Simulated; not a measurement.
InSe in space group P6_3/mmc (No. 194; In on 4f, Se on 4f) at seven volumes, DFT-r²SCAN+D4 with PAW potentials, shape and atoms relaxed at each. One row is withheld.

```json
[
 {"V (Å³/atom)": "27.254", "P (GPa)": "3.37", "gap on the k-mesh (eV)": "1.04"},
 {"V (Å³/atom)": "28.152", "P (GPa)": "1.92", "gap on the k-mesh (eV)": "0.93"},
 {"V (Å³/atom)": "29.051", "P (GPa)": "?", "gap on the k-mesh (eV)": "?"},
 {"V (Å³/atom)": "29.949", "P (GPa)": "0.00", "gap on the k-mesh (eV)": "0.89"},
 {"V (Å³/atom)": "30.848", "P (GPa)": "-0.55", "gap on the k-mesh (eV)": "0.93"},
 {"V (Å³/atom)": "31.746", "P (GPa)": "-0.85", "gap on the k-mesh (eV)": "1.03"},
 {"V (Å³/atom)": "32.644", "P (GPa)": "-0.99", "gap on the k-mesh (eV)": "1.15"}
]
```

Fit the shown pressures and predict the withheld one.

P = (3/2)B₀(x^(7/2) − x^(5/2))[1 + (3/4)(B′ − 4)(x − 1)] with x = (V₀/V)^(2/3). Least squares on the six rows gives V₀ = 29.951 Å³/atom, B₀ = 21.3 GPa, B′ = 12.23. At V = 29.051, x = 1.0205 and P = 0.78 GPa. The run itself gave 0.82 GPa.

Do the same for the gap.

A parabola in y = ln(V/V₀) gives E_g = 0.89 + (0.9)y + (26)y² eV; at y = -0.0305 that is 0.89 eV. The run gave 0.89 eV.

The r²SCAN+D4 relaxation kept the symmetry of its start. Spin–orbit coupling is left out wherever it is not named.

Potentials: the later of the program's two PAW sets.
